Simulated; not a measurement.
## TiNi and its competing phases

Level of theory: DFT PBE, scalar-relativistic, plane waves, PAW. All cells share a 420 eV cutoff and Γ-centred k meshes spaced at most about 0.3 Å⁻¹ (about 0.25 or finer for metals, 2π included). No spin polarisation.

Energies over the elements count from the elements' standard structures at the same level, with no fitted energy shifts.

These are static total energies at zero pressure.

The competitors are the elements and 5 reference phases of this chemical system (from databases or known types: Ti2Ni, Ti3Ni, Ti3Ni4, TiNi, TiNi3), relaxed at the same level; other known phases may be missing.

The candidate was reached from: random cell.

```
CELL_PARAMETERS angstrom
4.00064 0.00000 0.00000
-2.00032 3.46465 0.00000
0.00000 0.00000 4.52666
ATOMIC_POSITIONS crystal
Ti 0.66667 0.33333 0.75000
Ti 0.33333 0.66667 0.25000
Ni 0.00000 0.00000 0.25000
Ni 0.00000 0.00000 0.75000
```

Question: Where does it stand against these competitors?

Answer: Not the lowest form: another structure of the same formula lies lower. Its formation energy is 0.057 eV/atom. The lowest competing phase at this composition is this:

```
phase    space group             source  share of atoms  ΔE_f (eV/atom)
 TiNi  Cmcm (No. 63)  Materials Project          1.0000          -0.408
```

The candidate lies 0.46 eV/atom above this phase. The candidate matches no cell in the subsets of the Crystallography Open Database and the Materials Project at hand. The margin is far too high for a likely synthesis. The Crystallography Open Database lists this formula in another space group (No. 11, 147, 221).
